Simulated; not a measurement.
# ZnAu: from a starting cell to a relaxed one

The start is a generated cell, ZnAu placed in the AFLOW prototype AB_oF8_69_a_b (B24, as in TlF). The structure is fully relaxed (lattice and positions, P = 0) with PBE (plane waves to 420 eV, PAW, scalar-relativistic). First-step values are on the input's coarse k-mesh.

Input (later rounds restart from its end on a renewed k-mesh):
Input:
```yaml
crystal:
  lattice:
    - [0, 2.4653285, 2.7277884]
    - [2.324004, 0, 2.7277884]
    - [2.324004, 2.4653285, 0]
  atoms:
    - { symbol: Au, position: [0, 0, 0] }
    - { symbol: Zn, position: [0.5, 0.5, 0.5] }
basis: { ecutwfc: 420, ecutrho_ratio: 4, xc_grid: 2, fft_grid_basis: typed }
kpoints: { mp_grid: { grid: [11, 11, 11] } }
hamiltonian:
  xc: pbe
  dispersion: none
  pseudopotentials: { kind: paw }
scf: { occupations: { method: fermi_dirac, width: 0.05 } }
relax: { f_tol: 0.01, max_steps: 100, cell: { stress_tol: 0.02 } }
output: { forces: true, stress: true }
```

Q: How large is the pressure on the unrelaxed cell, and of which sign?

A: +30.4 GPa (positive: the cell is compressed).

Q: What symmetry does the relaxed structure have?

A: The space group goes from Fmmm (No. 69) to Fm-3m (No. 225); the end is rock salt type, with 2 atoms in the primitive cell.

Q: By how much does the energy per atom fall from start to end?

A: 0.34 eV/atom.

Q: How does the volume per atom move from start to end?

A: +18.7 %, from 15.63 to 18.55 Å³/atom.

Q: What band gap does the relaxed structure have at this level?

A: No gap (metallic).

Q: Write out the relaxed structure.

A: 
Space group Fm-3m (No. 225); a = 5.2939 Å, b = 5.2939 Å, c = 5.2939 Å, α = 90.00°, β = 90.00°, γ = 90.00°

```
atom  site  symmetry       x       y       z
----  ----  --------  ------  ------  ------
Au      4a      m-3m  0.0000  0.0000  0.0000
Zn      4b      m-3m  0.5000  0.5000  0.5000
```
(The calculation used a cell of 2 atoms; values per cell refer to that cell.)

Final values are on a 15×15×15 k-mesh of the relaxed cell. No spin polarisation in the result.

The run could not lose the symmetry of its start: the end is stationary, and may be a saddle point rather than a minimum.

All atoms sit on sites fixed by symmetry, so only the cell could relax.

The relaxed structure here is a generated cell of ZnAu: the first start was made by placing the elements on the sites of a structure type, and the end was not matched to a known phase here, so it may be hypothetical. Known forms of ZnAu include space group No. 221.
